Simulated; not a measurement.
How far is this CsHf2B4 from the hull?

Level of theory: DFT PBE, scalar-relativistic, plane waves, PAW. All cells share a 420 eV cutoff and Γ-centred k meshes spaced at most about 0.3 Å⁻¹ (about 0.25 or finer for metals, 2π included). No spin polarisation.

Energies over the elements count from the elements' standard structures at the same level, with no fitted energy shifts.

All energies are static (0 K, no zero-point motion). Spin–orbit coupling, which can matter for Hf, is left out.

The competitors are the elements and 4 reference phases of this chemical system (from databases or known types: HfB, HfB12, HfB2, HfB3), relaxed at the same level; other known phases may be missing.

The candidate was reached from: random cell.

```
Cs Hf B
1.0
     3.21777    0.00000    0.00000
    -1.60889    2.78667    0.00000
     0.00000    0.00000   11.81494
Cs Hf B
1 2 4
Direct
  0.00000 0.00000 0.00000
  0.00000 0.00000 0.63306
  0.00000 0.00000 0.36694
  0.33333 0.66667 0.23723
  0.33333 0.66667 0.76277
  0.66667 0.33333 0.76277
  0.66667 0.33333 0.23723
```

Problem. Into what would it decompose?

Solution. Its formation energy is -0.051 eV/atom. The lowest competing mixture at this composition is this:

| phase | space group | source | share of atoms | ΔE_f (eV/atom) |
| --- | --- | --- | --- | --- |
| Cs | - | element | 0.1429 | -0.0025 |
| HfB2 | P6/mmm (No. 191) | COD | 0.8571 | -1.008 |

The lowest database cell of Cs (-0.0025) lies slightly below the reference, hence the non-zero entry.

The mixture lies at -0.864 eV/atom, and the candidate lies 0.81 eV/atom above it. The candidate matches no cell in the subsets of the Crystallography Open Database and the Materials Project at hand. A phase this far over the hull is unlikely to be made. It holds B–B nets (shortest 1.86 Å).
